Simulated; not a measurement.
In plane-wave PAW PBEsol, SiC in the hexagonal phase (P6_3mc; Pearson symbol hP16) relaxes to a = 3.079 Å, c = 20.137 Å. Si on 2b has 4 nearest neighbours from 1.89 Å (tetrahedral); C on 2b has 4 nearest neighbours from 1.89 Å (tetrahedral); C on 2a has 4 nearest neighbours from 1.89 Å (tetrahedral); C on 2b has 4 nearest neighbours from 1.88 Å (tetrahedral). Against the elements it lies at -0.26 eV/atom, with no fitted shifts.

The Kohn–Sham gap is 1.66 eV (indirect). The valence maximum lies at Γ and the conduction minimum at M (3 equivalent valleys). HSE06 on the same cell gives 2.66 eV. The electron mass is 0.23, 0.51, 0.57 mₑ (principal values).

The bulk modulus is 222 GPa. The relaxed-ion elastic constants in GPa are C11 = 492, C12 = 115, C13 = 58.9, C33 = 545, C44 = 161. The elastic constants imply a Debye temperature near 1140 K. Perturbation theory gives ε∞ = 7.10 (xx = yy), 7.31 (zz). Born charges are Si +2.65 to +2.75, C -2.74 to -2.71 e.

The workflow started from an entry of the Crystallography Open Database (COD). Its sites differ from those of the usual phase in this space group: another stacking or structure type. Symmetry was held in the PBEsol relaxation; whether a distortion lowers the energy is not shown. The references are the lowest solids computed at this level, not always the standard phases.

Potentials: the later of the program's two PAW sets.
